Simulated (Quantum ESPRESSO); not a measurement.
## Na₂S (changed cell): field gradients at the nuclei

```xyz
3
Lattice="0.0000 3.2167 3.3141 3.2167 0.0000 3.3141 3.2167 3.2167 0.0000" Properties=species:S:1:pos:R:3 pbc="T T T"
Na     1.6083     1.6083     1.6571
Na     4.8250     4.8250     4.9712
S      0.0000     0.0000     0.0000
```
The cell was made here from a computed Materials Project entry: strained by +2 % along the cube axis and by -1 % across it, atoms relaxed (PBE without dispersion, pw.x of a modified build of Quantum ESPRESSO, symmetry kept). The parent is Na2S in Fm-3m; whether this form has been observed was not checked. Stability against distortions was not tested.

Computed: field gradients by PBE PAW (JTH datasets; density from pw.x of Quantum ESPRESSO, gradients reconstructed from it by a script), 30 Ha, k-mesh 6×6×6 through Γ.

```csv
site,site symmetry,Vzz (a.u.),η_Q,∣C_Q∣ (MHz)
"Na (atoms 1, 2)",-4m2,under 0.02,–,under 0.49 (²³Na)
S (atom 3),4/mmm,0.032,0.00,0.50 (³³S)
```

Quadrupole moments taken as inputs (sizes, barn, from the tables of PySCF and pymatgen): ²³Na 0.104, ³³S 0.0678.

Convention: |Vzz| is the largest principal value, η_Q = (Vxx − Vyy)/Vzz, |C_Q| = |eQVzz/h|. Cores are frozen. Against all-electron runs on small test molecules, this scheme's |Vzz| missed by −3 % on S.
